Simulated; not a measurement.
One crystal and one scan (energy over volume and axial ratio) at two levels, PBE (plane waves to 420 eV, PAW, scalar-relativistic) and r2SCAN (plane waves to 500 eV, PAW, scalar-relativistic), each from its own relaxed cell and on its own mesh. The cell shown is that of PBE.

KNbO3 (space group R3m)

```xyz
5
Lattice="2.8685 1.6561 2.3548 -2.8685 1.6561 2.3548 0.0000 -3.3122 2.3548" Properties=species:S:1:pos:R:3 pbc="T T T"
K      0.0000     0.0000     6.9765
Nb     0.0000     0.0000     3.5387
O      1.4182     0.8188     4.4858
O     -1.4182     0.8188     4.4858
O      0.0000    -1.6375     4.4858
```

Grid over V/V₀ and (c/a)/(c/a)₀, subscript 0 meaning the relaxed cell; the conventional c axis lies along z; no internal relaxation.

The energy includes the smearing's −TS. KNbO3 is run without spin polarisation. KNbO3 was relaxed with its symmetry unable to fall. This structure of KNbO3 comes from the Materials Project and is of the rhombohedral type that KNbO3 takes at low temperature; at room temperature KNbO3 is orthorhombic (space group No. 38), and on heating it turns tetragonal (No. 99). As the atoms are clamped, bonds stretch with the cell, which overstates energies and stresses. Percentages come from the unrounded values. Both scans cover V/V₀ from 0.920 to 1.080 and (c/a)/(c/a)₀ from 0.920 to 1.080.

Results of PBE:

```
Item                                                                                          Result
--------------------------------------------------------------------------------------------  ------
Lattice constant a (Å)                                                                         5.737
Lattice constant c (Å)                                                                         7.064
Relaxed volume (Å³/atom)                                                                       13.42
Modulus against c/a change at fixed volume, (3/4V)·∂²E/∂(ln c/a)² (fit, atoms clamped) (GPa)      83
```

Question: What does r2SCAN give for the same quantities?

Answer: 
```json
[
 {"quantity": "Lattice constant a (Å)", "r2SCAN": "5.680", "PBE − r2SCAN": "+0.057 (+1.0 %)"},
 {"quantity": "Lattice constant c (Å)", "r2SCAN": "6.985", "PBE − r2SCAN": "+0.079 (+1.1 %)"},
 {"quantity": "Relaxed volume (Å³/atom)", "r2SCAN": "13.01", "PBE − r2SCAN": "+0.41 (+3.2 %)"},
 {"quantity": "Modulus against c/a change at fixed volume, (3/4V)·∂²E/∂(ln c/a)² (fit, atoms clamped) (GPa)", "r2SCAN": "93", "PBE − r2SCAN": "-10 (-11 %)"}
]
```

PBE gives the higher value for: lattice constant a; lattice constant c; relaxed volume. PBE gives the lower value for: modulus against c/a change at fixed volume. Neither level is exact: the differences show how much the result hangs on the functional.

(A scan under strain: stresses follow from slopes of the energy per volume, elastic moduli from its curvatures.)
